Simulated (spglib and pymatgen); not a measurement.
# InPt3 structure problem

The cell below is in an arbitrary setting: basis, origin, orientation and order of atoms are not standard.

```cif
data_In2Pt6
_chemical_formula_sum 'In2 Pt6'
_space_group_name_H-M_alt 'P 1'
_space_group_IT_number 1
_cell_length_a 6.96044
_cell_length_b 5.68317
_cell_length_c 4.01861
_cell_angle_alpha 90.000
_cell_angle_beta 54.736
_cell_angle_gamma 90.000
loop_
_space_group_symop_operation_xyz
  'x, y, z'
loop_
_atom_site_label
_atom_site_type_symbol
_atom_site_fract_x
_atom_site_fract_y
_atom_site_fract_z
_atom_site_occupancy
In1 In 0.94031 0.13229 0.86357 1
In2 In 0.44031 0.63229 0.36357 1
Pt1 Pt 0.19031 0.38229 0.11357 1
Pt2 Pt 0.69031 0.38229 0.61357 1
Pt3 Pt 0.19031 0.88229 0.11357 1
Pt4 Pt 0.94031 0.63229 0.86357 1
Pt5 Pt 0.69031 0.88229 0.61357 1
Pt6 Pt 0.44031 0.13229 0.36357 1
```

**Question.** Find the space group, the conventional cell and the occupied Wyckoff positions.

**Answer.** Cubic, point group m-3m, Pearson symbol cP4, Cu3Au type structure; the primitive cell holds 4 atoms. Sites, in one of the equivalent choices of origin:

Space group Pm-3m (No. 221); a = b = c = 4.019 Å, α = β = γ = 90.00°

| atom | site | symmetry | x | y | z |
|---|---|---|---|---|---|
| In | 1a | m-3m | 0.0000 | 0.0000 | 0.0000 |
| Pt | 3c | 4/mm.m | 0.0000 | 0.5000 | 0.5000 |

The structure is the DFT-relaxed one (GGA, GGA+U or r2SCAN) of Materials Project entry mp-20516. (spglib and pymatgen; tolerance 0.01 Å.)
